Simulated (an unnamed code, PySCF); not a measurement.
B2F4 (SMILES FB(F)B(F)F): values from several kinds of calculation

```tsv
quantity	value	level	conditions
highest occupied level	-14.32 eV	HF/def2-TZVP, PySCF	[1]
highest occupied level	-8.32 eV	PBE/def2-TZVP, PySCF	[2]
highest occupied level	-12.54 eV	ωB97X/def2-TZVP, PySCF	[2]
orbital gap	16.92 eV	HF/def2-TZVP, PySCF	[1]
orbital gap	6.43 eV	PBE/def2-TZVP, PySCF	[2]
orbital gap	14.01 eV	ωB97X/def2-TZVP, PySCF	[2]
atomisation energy	698.6 kcal/mol	CCSD(T)/CBS(cc-pVQZ,cc-pV5Z) + [CCSDT(Q) - CCSD(T)]/cc-pVDZ + core + X2C, the unnamed code	[3]
```

[1] gas phase, geometry r2SCAN-D4/def2-SVP. [2] gas phase, geometry PBE0-D3(BJ)/def2-SVP. [3] electronic, to ground-state atoms. No spin-orbit coupling.

Each value carries the errors of the level beside it; levels differ from row to row.

The unnamed code is an electronic-structure program.
